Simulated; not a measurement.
A starting guess for PtRhN2:

```yaml
crystal:
  lattice:
    - [1.41630, 0.81770, 5.95630]
    - [-1.41630, 0.81770, 5.95630]
    - [0.00000, -1.63540, 5.95630]
  atoms:
    - { symbol: Rh, position: [0.50000, 0.50000, 0.50000] }
    - { symbol: Pt, position: [0.00000, 0.00000, 0.00000] }
    - { symbol: N, position: [0.88776, 0.88776, 0.88776] }
    - { symbol: N, position: [0.11224, 0.11224, 0.11224] }
```

Spin-polarised; directions of the starting spins, atom by atom: ↑ 0 0 0.

What pressure and largest force component does DFT-r²SCAN with PAW potentials find here?

44.1 GPa and 4.59 eV/Å.

Cell and atoms are relaxed under the start's symmetry. What changes?

The volume grows by 10.6 % and the energy changes by -278 meV/atom; space group R-3m. Structure at the end of this first relaxation, on a coarse k-mesh:
```yaml
crystal:
  lattice:
    - [1.46237, 0.84430, 6.17920]
    - [-1.46237, 0.84430, 6.17920]
    - [0.00000, -1.68860, 6.17920]
  atoms:
    - { symbol: Rh, position: [0.50000, 0.50000, 0.50000] }
    - { symbol: Pt, position: [0.00000, 0.00000, 0.00000] }
    - { symbol: N, position: [0.89543, 0.89543, 0.89543] }
    - { symbol: N, position: [0.10457, 0.10457, 0.10457] }
```

The start of the workflow was typed in or built on a structure type; neither database checked (COD, Materials Project) lists it. Whether it is the stable phase at ambient conditions was not checked. Symmetry was held in the r²SCAN relaxation; its stability against distortions is not shown here. The starting moment on Rh was not kept: this relaxation ended with a small total moment of about 0.26 μB per cell, and it was not shown that this is the lowest magnetic state. Its formation energy is positive at this level, so the cell may be metastable or incomplete. Spin–orbit coupling is left out wherever it is not named.

Potentials: the later of the program's two PAW sets.
